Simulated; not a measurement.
The start is a generated cell, Zr placed in the AFLOW prototype A_hR1_166_a (A_i). The cell and all atomic positions are relaxed at zero pressure with r2SCAN (plane waves to 500 eV, PAW, scalar-relativistic). First-step values are on the input's coarse k-mesh.

Input (later rounds restart from its end on a renewed k-mesh):
Input:
```yaml
crystal:
  lattice:
    - [2.1825397, 1.2600899, 1.4086693]
    - [-2.1825397, 1.2600899, 1.4086693]
    - [0, -2.5201798, 1.4086693]
  atoms:
    - { symbol: Zr, position: [0, 0, 0] }
basis: { ecutwfc: 500, ecutrho_ratio: 4, xc_grid: 4, fft_grid_basis: typed }
kpoints: { mp_grid: { grid: [11, 11, 11] } }
hamiltonian:
  xc: r2scan
  dispersion: none
  pseudopotentials: { paw: { folder: ./paw }, kind: paw }
scf: { occupations: { method: fermi_dirac, width: 0.05 } }
relax: { f_tol: 0.01, max_steps: 100, cell: { stress_tol: 0.02 } }
output: { forces: true, stress: true }
```

| Property | Value |
|---|---|
| Outcome | The space group goes from R-3m (No. 166) to Im-3m (No. 229); the end is bcc (W type), with 1 atom in the primitive cell |
| Energy released | 0.57 eV/atom |
| Shortest distances (start → end) | The closest pairs of elements (up to four, under 3.6 Å), start → end: Zr–Zr 2.89 → 3.10 Å |
| Band gap at the end | zero (metallic) |
| Optimiser moves | 12 |

Final values are on a 18×18×18 k-mesh of the relaxed cell. No spin polarisation in the result.

The run could not lose the symmetry of its start.

This is a known allotrope of Zr, reached from a generated start. Known forms of Zr include space group No. 194.
